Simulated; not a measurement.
A starting guess for K:

```
CELL_PARAMETERS angstrom
     -2.61500     2.61500     2.61500
      2.61500    -2.61500     2.61500
      2.61500     2.61500    -2.61500
ATOMIC_POSITIONS crystal
  K  0.00000 0.00000 0.00000
```

Q: What pressure does PBE+D3(BJ) (plane waves, PAW) find here?

A: -0.2 GPa.

Q: Cell and atoms are relaxed under the start's symmetry. What changes?

A: The volume shrinks by 4.1 % and the energy changes by -1 meV/atom; space group Im-3m. Structure at the end of this first relaxation, on a coarse k-mesh:
```
CELL_PARAMETERS angstrom
     -2.57841     2.57841     2.57841
      2.57841    -2.57841     2.57841
      2.57841     2.57841    -2.57841
ATOMIC_POSITIONS crystal
  K  0.00000 0.00000 0.00000
```

The PBE+D3(BJ) relaxation kept the symmetry of its start. The pairwise dispersion correction was not fitted to metals.

Potentials: the earlier of the program's two PAW sets.
